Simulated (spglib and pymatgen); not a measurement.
A powder of InF3 is trigonal.

Simulated powder pattern, Cu Kα, λ = 1.54184 Å (kinematic, ideal powder, no thermal factors, no anomalous dispersion; the 18 strongest lines at most, above 1 %, up to 2θ = 90°):

| 2θ (°) | I/Imax (%) |
|---|---|
| 23.14 | 100 |
| 31.38 | 40 |
| 34.47 | 19 |
| 39.19 | 8.3 |
| 41.93 | 16 |
| 47.30 | 16 |
| 51.17 | 32 |
| 53.81 | 8.4 |
| 55.36 | 16 |
| 59.82 | 13 |
| 61.75 | 12 |
| 65.48 | 5.5 |
| 66.85 | 4.8 |
| 76.15 | 6.3 |
| 77.45 | 6.8 |
| 81.28 | 4.6 |
| 84.24 | 6.6 |
| 87.59 | 4.4 |

### Question
Index the lines and give the lattice centring and cell parameters.

### Answer
Centring R, a = b = 5.204 Å, c = 14.723 Å, α = β = 90.00°, γ = 120.00°. Lines: 23.14° (0 1 -1 2), 31.38° (1 0 -1 4), 34.47° (1 1 -2 0), 39.19° (1 1 -2 3), 41.93° (2 0 -2 2), 47.30° (0 2 -2 4), 51.17° (1 1 -2 6), 53.81° (0 1 -1 8), 55.36° (1 2 -3 2), 59.82° (2 1 -3 4), 61.75° (3 0 -3 0), 65.48° (2 0 -2 8), 66.85° (1 0 -1 10), 76.15° (1 2 -3 8), 77.45° (3 1 -4 2), 81.28° (1 3 -4 4), 84.24° (2 2 -4 6), 87.59° (2 1 -3 10). The structure behind the pattern has space group R-3c, hexagonal axes (No. 167); the lines alone need not fix it.

Coordinates from mp-6949 of the Materials Project (computed, not measured). Worked out with spglib and pymatgen to 0.01 Å.
